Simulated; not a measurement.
Input:

LiNbO3:
```cif
data_Li6Nb6O18
_chemical_formula_sum 'Li6 Nb6 O18'
_space_group_name_H-M_alt 'R-3 :H'
_space_group_IT_number 148
_space_group_name_Hall '-R 3'
_cell_length_a 5.14571
_cell_length_b 5.14571
_cell_length_c 13.85727
_cell_angle_alpha 90.000
_cell_angle_beta 90.000
_cell_angle_gamma 120.000
loop_
_atom_site_label
_atom_site_type_symbol
_atom_site_symmetry_multiplicity
_atom_site_Wyckoff_symbol
_atom_site_fract_x
_atom_site_fract_y
_atom_site_fract_z
_atom_site_occupancy
Li1 Li 6 c 0.00000 0.00000 0.35673 1
Nb1 Nb 6 c 0.00000 0.00000 0.14411 1
O1 O 18 f 0.31467 0.02551 0.24555 1
```
(The calculation used a cell of 10 atoms; values per cell refer to that cell.)

This is the LDA-relaxed structure.

Q: All from DFT-LDA with PAW potentials, unless another level is named. Give the static dielectric constant ε0 (ions relaxed, cell fixed).

A: 25.8 (xx = yy), 11.0 (zz).

Q: What about the Born charges (a third of the trace)?

A: Li +1.32, Nb +5.52, O -2.28 e.

The workflow started from a Materials Project entry (that database holds measured and hypothetical structures alike); the Crystallography Open Database files this formula in space group No. 148, but the cells were not matched. It is not the phase usual at ambient conditions (space group No. 161). The cell was relaxed with LDA under the symmetry of its start; phonons on a q-mesh show no instability. The run is not spin-polarised. Scalar-relativistic: spin–orbit coupling is off unless named, which matters more the heavier the elements.

Potentials: the later of the program's two PAW sets.
